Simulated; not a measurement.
Consider the following.

V$_{2}$O$_{3}$:
```
V2O3
1.0
    2.42624     1.40079     4.77200
   -2.42624     1.40079     4.77200
    0.00000    -2.80158     4.77200
O V
6 4
Direct
  0.07432   0.42568   0.75000
  0.75000   0.07432   0.42568
  0.42568   0.75000   0.07432
  0.92568   0.57432   0.25000
  0.25000   0.92568   0.57432
  0.57432   0.25000   0.92568
  0.84034   0.84034   0.84034
  0.65966   0.65966   0.65966
  0.15966   0.15966   0.15966
  0.34034   0.34034   0.34034
```
The run is spin-polarised.

This is the PBE-relaxed structure.

### Question
All from the unnamed program at the PBE level (PAW), unless another level is named. Predict the magnetic order.

### Answer
ferromagnetic.

Space group R-3c (corundum). The PBE relaxation kept the symmetry of its start. Magnetic state: ferromagnetic, chosen from 5 collinear starts compared on coarse meshes (ties went to the first, and starts can fall back to one state), not a proven ground state. No Hubbard U is applied.

Potentials: the earlier of the program's two PAW sets.
